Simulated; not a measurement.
A starting guess for Si2Rh:

```
CELL_PARAMETERS angstrom
      0.00000     3.92408     4.05860
      2.27838     0.00000     4.05860
      2.27838     3.92408     0.00000
ATOMIC_POSITIONS crystal
  Si 0.66350 0.33650 0.66350
  Si 0.33650 0.66350 0.33650
  Si 0.58650 0.91350 0.58650
  Si 0.91350 0.58650 0.91350
  Rh 0.00000 0.00000 0.00000
  Rh 0.25000 0.25000 0.25000
```

Task: What pressure and largest force component does PBE in a plane-wave PAW code find here?

Result: 30.1 GPa and 0.15 eV/Å.

Task: Cell and atoms are relaxed under the start's symmetry. What changes?

Result: The volume grows by 13.8 % and the energy changes by -238 meV/atom; space group Fddd. Structure at the end of this first relaxation, on a coarse k-mesh:
```
CELL_PARAMETERS angstrom
      0.00000     3.93114     4.78786
      2.19416     0.00000     4.78786
      2.19416     3.93114     0.00000
ATOMIC_POSITIONS crystal
  Si 0.66753 0.33247 0.66753
  Si 0.33247 0.66753 0.33247
  Si 0.58247 0.91753 0.58247
  Si 0.91753 0.58247 0.91753
  Rh 0.00000 0.00000 0.00000
  Rh 0.25000 0.25000 0.25000
```

The cell is a constructed one: a structure type filled with these elements; neither database checked (COD, Materials Project) lists it. Its standing as an ambient phase is unchecked. The PBE relaxation kept the symmetry of its start; whether a distortion lowers the energy is not shown. No spin polarisation was allowed.

Potentials: the later of the program's two PAW sets.
